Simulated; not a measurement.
Input file for the unnamed code:

Unnamed-code input:
```yaml
crystal:
  lattice:
    - [4.2225664272, 0.0, 0.0]
    - [-2.1112832136, 3.6568497951, 0.0]
    - [0.0, 0.0, 6.8158626743]
  atoms:
    - { symbol: Mg, position: [0.6666666667, 0.3333333333, 0.498189748] }
    - { symbol: Mg, position: [0.3333333333, 0.6666666667, 0.998189748] }
    - { symbol: Se, position: [0.6666666667, 0.3333333333, 0.876810252] }
    - { symbol: Se, position: [0.3333333333, 0.6666666667, 0.376810252] }
kpoints:
  mp_grid: { grid: [8, 8, 4] }
  band_path:
    path:
      - [[0.0, 0.0, 0.0], [0.5, 0.0, 0.0], [0.3333333333, 0.3333333333, 0.0], [0.0, 0.0, 0.0], [0.0, 0.0, 0.5], [0.5, 0.0, 0.5], [0.3333333333, 0.3333333333, 0.5], [0.0, 0.0, 0.5]]  # Γ-M-K-Γ-A-L-H-A
      - [[0.5, 0.0, 0.5], [0.5, 0.0, 0.0]]  # L-M
      - [[0.3333333333, 0.3333333333, 0.5], [0.3333333333, 0.3333333333, 0.0]]  # H-K
      - [VBM, CBM]
    npoints: 12
hamiltonian:
  xc: r2scan
  pseudopotentials: { paw: { folder: ./paw }, kind: paw }
scf:
  n_extra_bands: 8
  convergence: { dr2_threshold: 0.0000000001 }
  occupations: { method: fixed }
checkpoint: { write: static.run }
output:
  forces: true
  stress: true
  eigenvalues: true
  cutoff_correction: 700 eV
  dos:
    e_range: [-15.0, 12.0]
    de: 0.05
    nscf_kmesh: { grid: [12, 12, 6] }
    projected: { site_lists: { cell: [Mg, Se] } }
```

Output (shortened):

```
Pseudopotentials: kind: paw
Pseudopotential: Mg, paw, valence charge 10
Pseudopotential: Se, paw, valence charge 16
Functional definition: r2SCAN
Crystal: 4 atoms, lattice volume = 105.246 Å³
Basis set: ecut = 500 eV, 2719 PW (Γ), exchange–correlation on 128×128×200 points (64 copies of the dense FFT grid, shifted against one another)
Bands: 34, of which v1, the nominal top of the filled ones, is band 26 counted from 1 (25 counted from 0)
Symmetry: 12 space group operations
Space group: P63mc (ITA 186), of the structure as read, at distance tolerance 4.7e-5 Å
k-points: 30 of 256 (time reversal used)
PAW frozen core: Mg, regenerated for the run's functional
PAW frozen core: Se, regenerated for the run's functional
Initial density: superposition of atomic densities (chi_scale 0.1, normalization cell, long waves kept (reshape's long-wave potential 0.00 eV rms))
Initial wavefunctions: pseudopotential atomic-orbital guess
Eigensolver: davidson
Functional: x = r2scan, c = r2scan; τ floored in thin density (d = 2e-4 eV/Å³)
iter 1 solved again at ethr=2.79e-3 eV; its pass at ethr=3.10e-3 eV (dr2=1.45e0 eV) is discarded
SCF iter   1: F=—  HF=-14814.888902 eV  |F-HF|=—  |Δ(HF+E_count)|=         —  Δρ=4.70e-2  dr2=1.46e0  dr2_τ=8.10e-3  ethr=2.79e-3  ⟨swp⟩=1.0  Hψ=4683  notcnv=0  defer=105
all-band conjugate gradients solve this SCF's bands
preconditioner: auto → Resta (q_TF=auto, 2.426 Å⁻¹)
SCF iter   2: F=—  HF=-14814.857251 eV  |F-HF|=—  |Δ(HF+E_count)|=   3.17e-2  Δρ=2.30e-2  dr2=4.15e-1  dr2_τ=6.55e-3  ethr=2.79e-3  ⟨swp⟩=2.1  Hψ=1513  notcnv=0  defer=135
SCF iter   3: F=—  HF=-14814.963269 eV  |F-HF|=—  |Δ(HF+E_count)|=   1.06e-1  Δρ=4.21e-3  dr2=2.11e-2  dr2_τ=4.14e-4  ethr=7.97e-4  ⟨swp⟩=2.9  Hψ=1501  notcnv=0  defer=178
SCF iter   4: F=—  HF=-14814.974381 eV  |F-HF|=—  |Δ(HF+E_count)|=   1.11e-2  Δρ=8.89e-4  dr2=1.03e-3  dr2_τ=1.71e-5  ethr=4.05e-5  ⟨swp⟩=2.5  Hψ=1756  notcnv=0  defer=180
SCF iter   5: F=—  HF=-14814.974003 eV  |F-HF|=—  |Δ(HF+E_count)|=   3.78e-4  Δρ=4.86e-4  dr2=1.93e-4  dr2_τ=6.14e-6  ethr=1.98e-6  ⟨swp⟩=2.0  Hψ=1722  notcnv=0  defer=180
SCF iter   6: F=—  HF=-14814.974183 eV  |F-HF|=—  |Δ(HF+E_count)|=   1.80e-4  Δρ=7.03e-5  dr2=7.55e-6  dr2_τ=2.91e-7  ethr=3.72e-7  ⟨swp⟩=2.3  Hψ=1350  notcnv=0  defer=180
SCF iter   7: F=—  HF=-14814.974188 eV  |F-HF|=—  |Δ(HF+E_count)|=   5.34e-6  Δρ=1.81e-5  dr2=4.09e-7  dr2_τ=5.98e-9  ethr=1.45e-8  ⟨swp⟩=2.0  Hψ=1182  notcnv=0  defer=83
SCF iter   8: F=—  HF=-14814.974189 eV  |F-HF|=—  |Δ(HF+E_count)|=   1.16e-6  Δρ=2.47e-6  dr2=5.26e-9  dr2_τ=1.29e-10  ethr=7.87e-10  ⟨swp⟩=2.0  Hψ=1739  notcnv=0  defer=81
SCF iter  10: F=-14814.974189 eV  HF=-14814.974189 eV  |F-HF|=0.00e0  |Δ(HF+E_count)|=  1.82e-11  Δρ=7.25e-8  dr2=6.30e-12  dr2_τ=1.13e-13  ethr=1.00e-12  ⟨swp⟩=11.0  Hψ=5602  notcnv=0
SCF 1 converged in 10 iterations: F = -14814.974189 eV  dr2 = 6.30e-12
NSCF: frozen V_eff on 28 k-points
NSCF: frozen V_eff on 28 k-points
NSCF: frozen V_eff on 28 k-points
NSCF: frozen V_eff on 12 k-points
NSCF: frozen V_eff on 5 k-points
NSCF: frozen V_eff on 3 k-points
NSCF: frozen V_eff on 3 k-points
NSCF: frozen V_eff on 3 k-points
NSCF: frozen V_eff on 3 k-points
NSCF: frozen V_eff on 124 k-points
NSCF: frozen V_eff on 76 k-points
SCF converged after 10 iterations
Free energy (F): -14814.974189 eV
Harris-Foulkes:  -14814.974189 eV  (|F-HF|=0.00e0)
Internal energy: -14814.974189 eV  (E = F + TS)
E sigma→0 (E₀):  -14814.974189 eV
Estimated correction to a cutoff of 700 eV: -0.004533 eV
Fermi energy:    3.702908 eV
--- Per-component energies (eV) ---
  E_band       = -1613.444386
  E_kinetic    = 364.224410
  E_local      = -9483.215283  (includes V_loc(G=0)·N_el)
  E_nonlocal   = -318.536824
  E_hartree    = 4298.718313
  E_xc         = -213.612288
  E_vxc        = -268.805908  (∫ρ·V_xc dr)
  E_paw        = -4893.464064  (= ΣΔE_a)
  E_vpaw       = -518.780481  (= ΣTr[D̂ρ^β])
  E_aug_tail   = -0.000049  (compensation charges beyond the density's cutoff)
  E_vtau       = 14.233100  (kinetic-family band-sum trace: ∫τ·v_τ [+ j·A + Jᵃ·Aᵃ] dr)
  E_ewald      = -4565.506469
  E_core_change = -3.581936  (= ΣΔE_core)
  E_smearing   =  0.000000  (= −TS)
  E_closure    = 0.000000  (closes the sum)
  Σ components = -14814.974189   (vs F -14814.974189, Δ=0.00e0)
  [band-id]    e_kinetic+e_local+e_nonlocal+2·e_hartree+e_vxc+e_vpaw+e_augmentation_tail+e_vtau = -1613.444407   (vs E_band -1613.444386, Δ=-2.15e-5)
--- Forces (eV/Å), atoms counted from 1 ---
  atom   1  Mg     0.00000000     0.00000000    -0.00210397
  atom   2  Mg     0.00000000     0.00000000    -0.00210397
  atom   3  Se     0.00000000     0.00000000     0.00216105
  atom   4  Se     0.00000000     0.00000000     0.00216105
  max |Σ_I F_I| component: 1.14e-4 eV/Å
--- Stress (GPa, compression-positive) ---
       -0.001488       0.000000       0.000000
        0.000000      -0.001488       0.000000
        0.000000       0.000000       0.001438
  P = ⅓ Tr σ = -0.0005 GPa (-0.005 kbar)
  The stress holds the Pulay correction. Without it, at fixed plane waves, as pw.x and ABINIT print it: P = -0.0158 GPa
  The stress includes an estimate of the error left by incomplete SCF convergence (largest component  0.0000 GPa …
--- Band table (eV; the first three rows and the last of 30) ---
  k-point 0: bands = ["-73.5222", "-73.5221", "-42.5672", "-42.5672", "-42.5671", "-42.5671", "-42.5667", "-42.5663", "-42.5617", "-42.5617", "-42.5615", "-42.5615", "-38.6235", "-38.6215", "-38.6195", "-38.6195", "-38.6191", "-38.6191", "-8.3691", "-7.7639", "0.4503", "3.1948", "3.1948", "3.6353", "3.6353", "3.7029", "7.0570", "8.3193", "11.1375", "11.1375", "11.7255", "12.1977", "12.1977", "13.0806"]
  k-point 1: bands = ["-73.5222", "-73.5221", "-42.5672", "-42.5672", "-42.5671", "-42.5671", "-42.5666", "-42.5663", "-42.5616", "-42.5616", "-42.5616", "-42.5616", "-38.6232", "-38.6218", "-38.6194", "-38.6194", "-38.6192", "-38.6192", "-8.2900", "-7.8636", "0.7982", "2.9578", "3.2552", "3.2552", "3.5665", "3.5665", "7.7877", "8.4555", "11.1192", "11.1192", "11.3538", "11.8257", "11.8257", "12.3908"]
  k-point 2: bands = ["-73.5221", "-73.5221", "-42.5671", "-42.5671", "-42.5671", "-42.5671", "-42.5665", "-42.5665", "-42.5616", "-42.5616", "-42.5616", "-42.5616", "-38.6225", "-38.6225", "-38.6193", "-38.6193", "-38.6193", "-38.6193", "-8.0869", "-8.0869", "1.7335", "1.7335", "3.4067", "3.4067", "3.4067", "3.4067", "8.5588", "8.5588", "11.3199", "11.3199", "11.3199", "11.3199", "11.3333", "11.3333"]
  k-point 29: bands = ["-73.5221", "-73.5221", "-42.5669", "-42.5669", "-42.5668", "-42.5668", "-42.5664", "-42.5664", "-42.5616", "-42.5616", "-42.5616", "-42.5616", "-38.6225", "-38.6225", "-38.6205", "-38.6205", "-38.6200", "-38.6200", "-7.6510", "-7.6510", "0.8218", "0.8218", "1.8666", "1.8666", "3.1238", "3.1238", "9.2115", "9.2115", "10.3474", "10.3474", "11.8224", "11.8224", "13.3556", "13.3556"]
  band table: 34 of 34 bands, residual norms ≤ 1.0e-3 eV
```

Cost: around 2.2 core-minutes (rough) on shared cores.

Space group P6_3mc (wurtzite). The workflow started from a Materials Project entry (that database holds measured and hypothetical structures alike); the Crystallography Open Database copy checked does not list it. COD files the formula under space group No. 225, so this cell is another polymorph or a model. Its standing as an ambient phase is unchecked. Symmetry was held in the r²SCAN relaxation; whether a distortion lowers the energy is not shown. Scalar-relativistic: spin–orbit coupling is off unless named, which matters more the heavier the elements.

Potentials: the earlier of the program's two PAW sets. The files were generated under PBE; for other functionals the program regenerates the frozen cores, and for LDA and PBEsol the local potential too.

The unnamed code is a plane-wave DFT program.
